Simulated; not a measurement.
NaNbO₃ (cubic perovskite)

```xyz
5
Lattice="3.9443 0.0000 0.0000 0.0000 3.9443 0.0000 0.0000 0.0000 3.9443" Properties=species:S:1:pos:R:3 pbc="T T T"
Na     0.0000     0.0000     0.0000
Nb     1.9721     1.9721     1.9721
O      0.0000     1.9721     1.9721
O      1.9721     1.9721     0.0000
O      1.9721     0.0000     1.9721
```

The volume is varied about the relaxed value V₀ at fixed cell shape. Symmetry pins the atoms to their sites.

Computed with PBEsol (plane waves to 420 eV, PAW, scalar-relativistic). k mesh 9×9×9 (Γ-centred), Fermi-Dirac smearing 0.05 eV. The energy includes the smearing's −TS. NaNbO3 is run without spin polarisation. NaNbO3 was relaxed with its symmetry unable to fall. This is a high-temperature form of NaNbO3. The zero of ΔE is the relaxed starting cell.

```csv
V (Å³/atom),ΔE (meV/atom)
11.045,89.7
11.352,48.0
11.659,20.4
11.965,4.9
12.272,0.0
12.579,4.4
12.886,17.0
13.193,36.6
13.499,62.5
```

Problem. What is the fitted pressure derivative B₀′?

Solution. 4.4.

Problem. What bulk modulus B₀ follows from a third-order Birch-Murnaghan fit?

Solution. 194 GPa. Check by three points about V = 12.272 Å³/atom, step 0.307: d²E/dV² ≈ (4.9 − 2·0.0 + 4.4) meV / 0.307² = 0.0988 eV/Å⁶, and V·d²E/dV² × 160.2 = 194 GPa.

(Under strain, the slope of the energy per volume gives the stress and its curvature an elastic modulus.)
